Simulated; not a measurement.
V₂O₅:
```cif
data_O10V4
_chemical_formula_sum 'V4 O10'
_space_group_name_H-M_alt 'P21/m'
_space_group_IT_number 11
_space_group_name_Hall '-P 2yb'
_cell_length_a 6.27437
_cell_length_b 3.53306
_cell_length_c 7.13427
_cell_angle_alpha 90.000
_cell_angle_beta 90.377
_cell_angle_gamma 90.000
loop_
_atom_site_label
_atom_site_type_symbol
_atom_site_symmetry_multiplicity
_atom_site_Wyckoff_symbol
_atom_site_fract_x
_atom_site_fract_y
_atom_site_fract_z
_atom_site_occupancy
V1 V 2 e 0.25754 0.75000 0.27877 1
V2 V 2 e 0.19583 0.25000 0.90039 1
O1 O 2 e 0.26134 0.25000 0.19328 1
O2 O 2 e 0.03680 0.25000 0.70228 1
O3 O 2 e 0.56134 0.75000 0.17588 1
O4 O 2 e 0.85318 0.25000 0.03258 1
O5 O 2 e 0.67860 0.25000 0.50987 1
```

Relaxed at zero pressure with r²SCAN+D4 (plane waves, PAW).

The volume is lowered by 9 % and shape and atoms relax at that volume. What pressure results, and how do the axes share the change?

6.0 GPa; a -1.7 %, b 0.0 %, c -7.3 %; the energy rises by 16 meV/atom.

The gap sampled on the k-mesh is 1.85 eV before. And after?

1.81 eV.

Give the new structure.


Space group P2₁/m (No. 11); a = 6.165 Å, b = 3.531 Å, c = 6.610 Å, α = γ = 90.00°, β = 90.78°

| atom | site | symmetry | x | y | z |
|---|---|---|---|---|---|
| V | 2e | m | 0.2581 | 0.7500 | 0.2973 |
| V | 2e | m | 0.1958 | 0.2500 | 0.8982 |
| O | 2e | m | 0.2593 | 0.2500 | 0.2083 |
| O | 2e | m | 0.0388 | 0.2500 | 0.6798 |
| O | 2e | m | 0.5553 | 0.7500 | 0.1754 |
| O | 2e | m | 0.8557 | 0.2500 | 0.0331 |
| O | 2e | m | 0.6679 | 0.2500 | 0.4768 |

The phase is kept; no other phase was compared at this pressure.

Space group P2_1/m. The workflow started from a Materials Project entry (that database holds measured and hypothetical structures alike); the Crystallography Open Database copy checked does not list it. COD files the formula under space group No. 31, 59. Whether it is the stable phase at ambient conditions was not checked. The cell was relaxed with r²SCAN+D4 under the symmetry of its start; whether a distortion lowers the energy is not shown. The run is not spin-polarised. No Hubbard U is applied.

Potentials: the earlier of the program's two PAW sets. The files were generated under PBE; for other functionals the program regenerates the frozen cores, and for LDA and PBEsol the local potential too.
